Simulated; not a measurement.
Unnamed-code input:

Unnamed-code input:
```yaml
crystal:
  lattice:
    - [3.657699741, 0.0, 0.0]
    - [-1.8288498705, 3.1676608951, 0.0]
    - [0.0, 0.0, 5.6801851671]
  atoms:
    - { symbol: Y, position: [0.3333333333, 0.6666666667, 0.25] }
    - { symbol: Y, position: [0.6666666667, 0.3333333333, 0.75] }
kpoints:
  mp_grid: { grid: [13, 13, 7] }
  band_path:
    path:
      - [[0.0, 0.0, 0.0], [0.5, 0.0, 0.0], [0.3333333333, 0.3333333333, 0.0], [0.0, 0.0, 0.0], [0.0, 0.0, 0.5], [0.5, 0.0, 0.5], [0.3333333333, 0.3333333333, 0.5], [0.0, 0.0, 0.5]]  # Γ-M-K-Γ-A-L-H-A
      - [[0.5, 0.0, 0.5], [0.5, 0.0, 0.0]]  # L-M
      - [[0.3333333333, 0.3333333333, 0.5], [0.3333333333, 0.3333333333, 0.0]]  # H-K
    npoints: 12
basis: { xc_grid: 2 }
hamiltonian:
  xc: pbe
  pseudopotentials: { paw: { folder: ./paw }, kind: paw }
scf:
  n_extra_bands: 8
  convergence: { dr2_threshold: 0.0000000001 }
  occupations: { method: gaussian, width: 0.1 }
checkpoint: { write: metal.run }
output:
  forces: true
  stress: true
  eigenvalues: true
  cutoff_correction: 700 eV
  dos:
    e_range: [-15.0, 12.0]
    de: 0.05
    nscf_kmesh: { grid: [20, 20, 11] }
    projected: { site_lists: { cell: [Y] } }
```

Output (shortened):

```
Pseudopotentials: kind: paw
Pseudopotential: Y, paw, valence charge 11
Functional definition: PBE
Crystal: 2 atoms, lattice volume = 65.813 Å³
Basis set: ecut = 420 eV, 1267 PW (Γ), exchange–correlation on 50×50×80 points (8 copies of the dense FFT grid, shifted against one another)
Bands: 19, of which v1, the nominal top of the filled ones, is band 11 counted from 1 (10 counted from 0)
Symmetry: 24 space group operations
Space group: P63/mmc (ITA 194), of the structure as read, at distance tolerance 4.0e-5 Å
k-points: 84 of 1183
Initial density: superposition of atomic densities (chi_scale 0.1, normalization cell)
Initial wavefunctions: pseudopotential atomic-orbital guess
Eigensolver: davidson
Functional: x = pbe(κ = 0.804, μ = 0.2195149727645171), c = pbe(β = 0.06672455060314922)
SCF iter   1: F=—  HF=-7697.438557 eV  |F-HF|=—  |Δ(HF+E_count)|=         —  Δρ=1.38e-2  dr2=1.92e-1  ethr=3.10e-3  ⟨swp⟩=5.3  Hψ=6726  notcnv=0
all-band conjugate gradients solve this SCF's bands
preconditioner: auto → Kerker (q_TF=auto, 2.273 Å⁻¹)
SCF iter   2: F=—  HF=-7697.408550 eV  |F-HF|=—  |Δ(HF+E_count)|=   3.00e-2  Δρ=8.85e-3  dr2=7.91e-2  ethr=8.73e-4  ⟨swp⟩=1.9  Hψ=2549  notcnv=0  defer=144
SCF iter   3: F=—  HF=-7697.390172 eV  |F-HF|=—  |Δ(HF+E_count)|=   1.84e-2  Δρ=1.44e-3  dr2=1.38e-3  ethr=3.60e-4  ⟨swp⟩=3.0  Hψ=2856  notcnv=0  defer=144
SCF iter   4: F=—  HF=-7697.390203 eV  |F-HF|=—  |Δ(HF+E_count)|=   3.10e-5  Δρ=2.08e-4  dr2=2.66e-5  ethr=6.28e-6  ⟨swp⟩=2.1  Hψ=1830  notcnv=0  defer=144
SCF iter   5: F=—  HF=-7697.390196 eV  |F-HF|=—  |Δ(HF+E_count)|=   6.63e-6  Δρ=5.27e-5  dr2=1.35e-6  ethr=1.21e-7  ⟨swp⟩=2.0  Hψ=2366  notcnv=0  defer=144
SCF iter   6: F=—  HF=-7697.390197 eV  |F-HF|=—  |Δ(HF+E_count)|=   5.44e-7  Δρ=9.57e-6  dr2=4.98e-8  ethr=6.15e-9  ⟨swp⟩=1.0  Hψ=1461  notcnv=0  defer=148
SCF iter   7: F=—  HF=-7697.390197 eV  |F-HF|=—  |Δ(HF+E_count)|=   1.81e-8  Δρ=1.55e-6  dr2=1.36e-9  ethr=2.26e-10  ⟨swp⟩=2.0  Hψ=2165  notcnv=0  defer=148
SCF iter   8: F=-7697.390197 eV  HF=-7697.390197 eV  |F-HF|=1.09e-11  |Δ(HF+E_count)|=  4.02e-10  Δρ=2.06e-7  dr2=2.77e-11  ethr=1.00e-12  ⟨swp⟩=9.0  Hψ=6264  notcnv=0
SCF 1 converged in 8 iterations: F = -7697.390197 eV  dr2 = 2.77e-11
NSCF: frozen V_eff on 111 k-points
NSCF: frozen V_eff on 264 k-points
SCF converged after 8 iterations
Free energy (F): -7697.390197 eV
Harris-Foulkes:  -7697.390197 eV  (|F-HF|=1.09e-11)
Internal energy: -7697.367641 eV  (E = F + TS)
E sigma→0 (E₀):  -7697.378919 eV
Entropy (-TS):   -0.022556 eV (-11.278 meV/atom)
Estimated correction to a cutoff of 700 eV: -0.000556 eV
Fermi energy:    9.353808 eV
--- Per-component energies (eV) ---
  E_band       = -243.395909
  E_kinetic    = 630.212327
  E_local      = -1206.218998  (includes V_loc(G=0)·N_el)
  E_nonlocal   = 53.815832
  E_hartree    = 382.535191
  E_xc         = -356.611205
  E_vxc        = -410.083817  (∫ρ·V_xc dr)
  E_paw        = -5631.298261  (= ΣΔE_a)
  E_vpaw       = -76.191695  (= ΣTr[D̂ρ^β])
  E_aug_tail   = 0.000046  (compensation charges beyond the density's cutoff)
  E_ewald      = -1569.802572
  E_smearing   = -0.022556  (= −TS)
  E_closure    = 0.000000  (closes the sum)
  Σ components = -7697.390197   (vs F -7697.390197, Δ=0.00e0)
  [band-id]    e_kinetic+e_local+e_nonlocal+2·e_hartree+e_vxc+e_vpaw+e_augmentation_tail = -243.395923   (vs E_band -243.395909, Δ=-1.46e-5)
--- Forces (eV/Å), atoms counted from 1 ---
  atom   1  Y      0.00000000     0.00000000     0.00000000
  atom   2  Y      0.00000000     0.00000000     0.00000000
  max |Σ_I F_I| component: 4.63e-18 eV/Å
--- Stress (GPa, compression-positive) ---
       -0.002220       0.000000       0.000000
        0.000000      -0.002220       0.000000
        0.000000       0.000000       0.000471
  P = ⅓ Tr σ = -0.0013 GPa (-0.013 kbar)
  The stress holds the Pulay correction. Without it, at fixed plane waves, as pw.x and ABINIT print it: P = -0.0064 GPa
  The stress includes an estimate of the error left by incomplete SCF convergence (largest component 0.0001 GPa).
--- Band table (eV; the first three rows and the last of 84) ---
  k-point 0: bands = ["-33.3068", "-33.2307", "-13.5986", "-13.1260", "-13.1260", "-13.0323", "-13.0323", "-12.9926", "4.7101", "7.5271", "10.2966", "11.0870", "11.0870", "11.4736", "11.7100", "11.7100", "12.0839", "12.0839", "14.0342"]
  k-point 1: bands = ["-33.3031", "-33.2345", "-13.5702", "-13.1214", "-13.1214", "-13.0370", "-13.0370", "-13.0244", "4.8450", "7.4329", "10.1747", "11.0058", "11.0058", "11.3404", "11.5897", "11.5897", "12.3131", "12.3131", "14.0996"]
  k-point 2: bands = ["-33.2926", "-33.2451", "-13.4898", "-13.1124", "-13.1085", "-13.1085", "-13.0501", "-13.0501", "5.2322", "7.0899", "10.0446", "10.9133", "10.9133", "10.9884", "11.3301", "11.3301", "12.8252", "12.8252", "14.1338"]
  k-point 83: bands = ["-33.2324", "-33.2307", "-13.4760", "-13.4707", "-13.3384", "-13.2957", "-13.1037", "-13.0942", "8.6895", "8.7180", "9.1445", "9.2758", "9.7311", "9.8655", "11.8926", "12.3457", "13.8501", "13.9670", "15.7973"]
  band table: 19 of 19 bands, residual norms ≤ 1.0e-3 eV
```

Cost: roughly 9 core-seconds on shared cores.

Space group P6_3/mmc (hcp (Mg type)). The PBE relaxation kept the symmetry of its start. No spin polarisation was allowed. Axis ratios of metals converge slowly with the k-mesh, so a and c are less sure than the volume. Scalar-relativistic: spin–orbit coupling is off unless named, which matters more the heavier the elements.

Potentials: the earlier of the program's two PAW sets.

The unnamed code is a plane-wave DFT program.
